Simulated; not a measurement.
Two states of TiTe

```
CELL_PARAMETERS angstrom
2.02124 3.50088 0.00000
-2.02124 3.50088 0.00000
0.00000 0.00000 5.73443
ATOMIC_POSITIONS crystal
Te 0.33330 0.33340 0.25000
Te 0.66660 0.66670 0.75000
Ti 0.00000 0.00000 0.00000
Ti 0.00000 0.00000 0.50000
```

The numbers come from plane-wave PAW DFT: r2SCAN, 500 eV, 5×5×3 Γ-centred k points, fermi-dirac occupations (width 0.1 eV). Nothing was relaxed.

State A: Ti3 up, Ti4 up (collinear spin). State B: Ti3 up, Ti4 down (collinear spin).

Problem. Which state is lower, and how do they differ?

Solution. State A is lower by 7.8 meV an atom at zero smearing. So small a gap isn't resolved on this mesh where a state is a metal.

```json
{"state": "A", "free energy (meV/atom)": "0.0", "largest moment in a small sphere (μB)": "0.80", "net moment (μB/cell)": "2.00", "gap on mesh (eV)": "metal", "pressure (GPa)": "13.6", "largest force (eV/Å)": "0.00"}
{"state": "B", "free energy (meV/atom)": "7.5", "largest moment in a small sphere (μB)": "0.92", "net moment (μB/cell)": "0.01", "gap on mesh (eV)": "metal", "pressure (GPa)": "14.9", "largest force (eV/Å)": "0.04"}
```

Origin: a known structure type with other elements, at an estimated volume, so it need not be a known compound. Caveats: the k mesh is coarse if the cell is a metal; atoms or cell far from equilibrium.

Time and hardware: of two timed runs behind this (inputs of 4 atoms), the shorter needed 46 s of wall time and the longer 58 s, on one thread (processor not recorded). The program was a development build.
